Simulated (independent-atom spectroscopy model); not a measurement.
Simulated ion backscattering from a thin film (Rutherford cross sections with L'Ecuyer screening, mean atomic weights, no energy loss or resonances); ideal resolution, and atoms about as light as the ion give no peak. Conditions: 2.3 MeV ⁴He ions, scattering angle 165°.

Problem. Every element of the compound shows at least one peak. Which elements are present, and in what ratio?

| energy (keV) | relative intensity |
| --- | --- |
| 842 | 20.9 |
| 1152 | 10.6 |
| 1758 | 71.8 |
| 1864 | 100.0 |

In this model the signal per atom, relative to the largest, is 0.0524 for the peak at 842, 0.106 for the peak at 1152, 0.718 for the peak at 1758, 1.00 for the peak at 1864.

Solution. NaNiAsO₄. Assignments: 842 O, 1152 Na, 1758 Ni, 1864 As. Intensity over signal per atom gives O 20.9/0.0524 ≈ 400, Na 10.6/0.106 ≈ 100, Ni 71.8/0.718 ≈ 100, As 100.0/1.00 ≈ 100, in the ratio 4 : 1 : 1 : 1.
